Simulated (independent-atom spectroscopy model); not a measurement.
**Angle-resolved photoemission from 0.43 nm Al₂O₃ on GaAs**

Simulated: angle-resolved photoelectron peak ratio of a uniform film on a substrate, with effective attenuation lengths from TPP-2M inelastic mean free paths (nominal band gaps) corrected for elastic scattering by the single-scattering albedo, Dirac-Hartree-Slater cross sections, magic-angle geometry in the dipole approximation. Angles are from the surface normal. Film Al₂O₃ (3.91 g/cm³) on GaAs (5.32 g/cm³), photon energy 1253.6 eV, peaks O 1s (film) and As 3p3/2 (substrate).

Attenuation lengths: 1.62 nm for the film peak in the film, 2.36 nm for the substrate peak in the film and 1.98 nm in the substrate.

The ratio is R = R∞·[1 − exp(−d/(L_f cos θ))]/exp(−d/(L_s cos θ)), with L_f and L_s the first two lengths and R∞ = 3.027 the ratio of the bulk signals, which holds the third.

```tsv
emission angle (°)	film/substrate ratio
0	0.846
10	0.860
20	0.903
30	0.985
40	1.12
45	1.22
50	1.36
55	1.54
```
